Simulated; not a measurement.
## Course of a relaxation: Rb2Pd

The cell of Rb2Pd is invented: random cell by space group and Wyckoff sites (P3m1, No. 156). Its size is a rough estimate.

```yaml
crystal:
  lattice:
    - [4.26620, 0.00000, 0.00000]
    - [-2.13310, 3.69464, 0.00000]
    - [0.00000, 0.00000, 5.95426]
  atoms:
    - { symbol: Rb, position: [0.00000, 0.00000, 0.54994] }
    - { symbol: Rb, position: [0.66667, 0.33333, 0.41241] }
    - { symbol: Pd, position: [0.66667, 0.33333, 0.96731] }
```

Theory: DFT PBE, scalar-relativistic, plane waves, PAW. Cutoff 420 eV, Gaussian smearing, Γ-centred meshes. Cell and atoms relax first on a coarse mesh and then on a finer one. In between, the cell is made exact in the group found at 0.06 Å. In metals the finer mesh still leaves noise of several meV/atom or more. The steps can't lower the symmetry of their start. No spin polarisation in the relaxation; trial moments died out in a coarse test.

Steps on the 6×6×4 mesh (3 atoms, 16 steps). The free energy counts from the last step; the plane-wave basis is renewed at times, which shifts energy and pressure.

| step | ΔF (meV/atom) | V (Å³/atom) | P (GPa) | largest force component (eV/Å) |
| --- | --- | --- | --- | --- |
| 1 | 1642.0 | 31.28 | 14.64 | 3.183 |
| 2 | 1089.5 | 33.88 | 9.05 | 2.783 |
| 3 | 773.0 | 35.33 | 6.63 | 2.066 |
| 4 | 539.1 | 37.22 | 4.93 | 1.317 |
| 5 | 361.6 | 40.12 | 3.54 | 0.733 |
| 6 | 235.1 | 45.62 | 1.27 | 0.541 |
| 7 | 174.9 | 48.87 | 0.23 | 0.248 |
| 8 | 157.2 | 50.61 | -0.41 | 0.151 |
| 9 | 145.6 | 48.77 | 0.49 | 0.033 |
| 10 | 143.2 | 49.76 | 0.02 | 0.007 |
| 11 | 83.3 | 49.76 | 1.89 | 0.006 |
| 12 | 37.8 | 52.99 | 1.29 | 0.022 |
| 13 | 9.3 | 58.02 | 0.48 | 0.055 |
| 14 | 3.4 | 61.75 | 0.03 | 0.073 |
| 15 | 2.7 | 61.85 | 0.01 | 0.003 |
| 16 | 0.0 | 61.85 | 0.11 | 0.003 |

The relaxed structure, after a last relaxation on the converged mesh:

```
CELL_PARAMETERS angstrom
5.84726 0.00000 0.00000
-2.92363 5.06388 0.00000
0.00000 0.00000 6.44731
ATOMIC_POSITIONS crystal
Rb 0.00000 0.00000 0.50000
Rb 0.66667 0.33333 0.00000
Pd 0.66667 0.33333 0.50000
```

The symmetry goes from P3m1 (No. 156) to P-6m2 (No. 187). The volume per atom grows by 103.4 %, from 31.3 to 63.6 Å³. The shortest distance goes from 2.60 Å (Rb–Rb) to 3.22 Å (Rb–Pd). The energy falls by about 1.6 eV/atom (the start's value is from the coarse mesh). The end is written in a standard setting, so origin, axes and order of atoms can differ from the start's. Rb on its first site has 3 Pd at 3.38 Å and 6 Rb at 4.67 Å; Rb on its second site has 2 Pd at 3.22 Å and 6 Rb at 4.67 Å; around Pd lie 5 Rb at 3.22–3.38 Å.

| Property | Result |
| --- | --- |
| Volume per atom | 63.63 Å³ |
| Density | 2.41 g/cm³ |
| Energy over the elements | +0.26 eV/atom |
| Gap on the 12×12×8 mesh of the 3-atom cell | 0 eV (a metal) |

Formation energies are uncorrected and refer to the elements' standard structures at the same level.

The last run used Gaussian smearing of 0.10 eV. Symmetry constrained the relaxation, so the result can be a saddle point. In all, the 3 runs took 2.9 min on 1 thread of AMD EPYC 7R13 Processor (Zen 3) (shared host).
